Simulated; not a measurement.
Polymorphs of CuI, each relaxed with plane-wave PAW r²SCAN+D4:

A: Cmcm, a = 7.187 Å, b = 7.267 Å, c = 4.312 Å, α = 90.00°, β = 90.00°, γ = 90.00°

B: P-3m1, a = b = 4.1087 Å, c = 7.2636 Å, α = β = 90.00°, γ = 120.00°

C: P4/nmm, a = b = 4.071 Å, c = 6.403 Å, α = β = γ = 90.00°

D: P6_422, a = b = 4.191 Å, c = 9.724 Å, α = β = 90.00°, γ = 120.00°

Task: Order them by energy per atom at 0 K (lowest first) at the level r²SCAN+D4.

Result: B (+0 meV/atom), C (+14 meV/atom), A (+67 meV/atom), D (+111 meV/atom)

Task: Give each one's gap.

Result: A 1.37 eV; B 2.14 eV; C 2.08 eV; D 1.19 eV.

Built on a structure type that need not be the filed one of that space group: C. Typed or built starts, not in the databases checked: D. Not the usual ambient phase: A; B; C; D. Began spin-polarised and lost the moments: C; D. All cells were relaxed under the symmetry of their starts (and spin orders); stability against distortions was not tested throughout. Rows with no word on spin ran without spin polarisation. Scalar-relativistic: spin–orbit coupling is off unless named, which matters more the heavier the elements.

Energies hold the estimated change up to a 700 eV cutoff; steps of a few meV lie near the error of the meshes.

Potentials: the later of the program's two PAW sets.
